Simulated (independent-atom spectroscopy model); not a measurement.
**X-ray reflectivity of Ti / Ir / GaAs**

Model calculation of the specular X-ray reflectivity by Parratt recursion with Névot-Croce roughness and Henke factors; no beam divergence or background; θ is the grazing angle of incidence, not 2θ. Photon energy 6930.3 eV; layers from the top.

```csv
layer,density (g/cm³),thickness (nm),roughness of its top (nm)
Ti,4.12,8.34,0.87
Ir,20.36,32.7,0.18
GaAs,5.32,substrate,0.67
```

| θ (°) | log₁₀ R |
| --- | --- |
| 0.08 | -0.02 |
| 0.11 | -0.03 |
| 0.14 | -0.04 |
| 0.17 | -0.05 |
| 0.2 | -0.06 |
| 0.23 | -0.07 |
| 0.26 | -0.09 |
| 0.29 | -0.11 |
| 0.32 | -0.13 |
| 0.35 | -0.15 |
| 0.38 | -0.18 |
| 0.41 | -0.22 |
| 0.44 | -0.27 |
| 0.47 | -0.32 |
| 0.5 | -0.35 |
| 0.53 | -0.37 |
| 0.56 | -0.36 |
| 0.59 | -0.36 |
| 0.62 | -0.38 |
| 0.65 | -0.45 |
| 0.68 | -0.60 |
| 0.71 | -0.77 |
| 0.74 | -0.96 |
| 0.77 | -1.06 |
| 0.8 | -1.31 |
| 0.83 | -1.42 |
| 0.86 | -1.45 |
| 0.89 | -1.74 |
| 0.92 | -1.97 |
| 0.95 | -1.84 |
| 0.98 | -1.89 |
| 1.01 | -2.20 |
| 1.04 | -2.31 |
| 1.07 | -2.06 |
| 1.1 | -2.02 |
| 1.13 | -2.26 |
| 1.16 | -2.43 |
| 1.19 | -2.21 |
| 1.22 | -2.13 |
| 1.25 | -2.32 |
| 1.28 | -2.60 |
| 1.31 | -2.48 |
| 1.34 | -2.35 |
| 1.37 | -2.47 |
| 1.4 | -2.79 |
| 1.43 | -2.91 |
| 1.46 | -2.70 |
| 1.49 | -2.66 |
| 1.52 | -2.86 |
| 1.55 | -3.18 |
| 1.58 | -3.12 |
| 1.61 | -2.90 |
| 1.64 | -2.87 |
| 1.67 | -3.06 |
| 1.7 | -3.29 |
| 1.73 | -3.17 |
| 1.76 | -3.00 |
| 1.79 | -3.01 |
| 1.82 | -3.21 |
| 1.85 | -3.38 |

The reflectivity stays below one half from 0.47° on. Away from its ends the grid shows 7 minima deeper than 0.02 in log₁₀ R, and log₁₀ R is -3.4 at 1.85°.
